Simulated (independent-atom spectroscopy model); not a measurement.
# Electron-excited X-ray lines of Li₄Cr₃Fe₂Co₃O₁₆

Material: Li₄Cr₃Fe₂Co₃O₁₆, density 4.541 g/cm³ (from a DFT-relaxed cell). Calculated thin-foil intensities (RBEB ionisation, xraylib yields and rates) for an ideal detector. Only a fixed set of main lines is modelled (Kα, Kβ; from Sc Lℓ, Lη, Lα, Lβ1-4,6,15, Lγ1-3; from Gd Mα and Mβ, which are rough), and Siegbahn partners within 80 eV are merged at their weighted mean. Lines under 0.5 % are left out.

Input settings:

```yaml
task: "edx"
elements: ["Li", "Cr", "Fe", "Co", "O"]
counts: [4, 3, 2, 3, 16]
density: 4.541   # g/cm^3
beam_energy: 80.0   # keV
range_end: 20   # keV
```

Conditions: 80 keV beam, spectrum up to 20 keV.

```csv
energy (keV),assignment,relative intensity
0.500,Cr Lℓ,3.1
0.510,Cr Lη,0.91
0.525,"O Kα1,2",100.0
0.572,"Cr Lα1,2",19.3
0.581,Cr Lβ1,6.0
0.615,Fe Lℓ,1.9
0.628,Fe Lη,0.51
0.652,"Cr Lβ3,4",1.4
0.678,Co Lℓ,2.6
0.693,Co Lη,0.70
0.705,"Fe Lα1,2",18.0
0.718,Fe Lβ1,5.1
0.776,"Co Lα1,2",29.9
0.791,Co Lβ1,8.5
0.792,"Fe Lβ3,4",1.0
0.866,"Co Lβ3,4",1.6
5.412,"Cr Kα1,2",32.4
5.947,"Cr Kβ1,3",4.2
6.400,"Fe Kα1,2",20.6
6.925,"Co Kα1,2",29.9
7.058,"Fe Kβ1,3",2.8
7.649,"Co Kβ1,3",4.0
```

No peak is listed for Li: its lines are not excited, lie outside the range or fall under the cut.
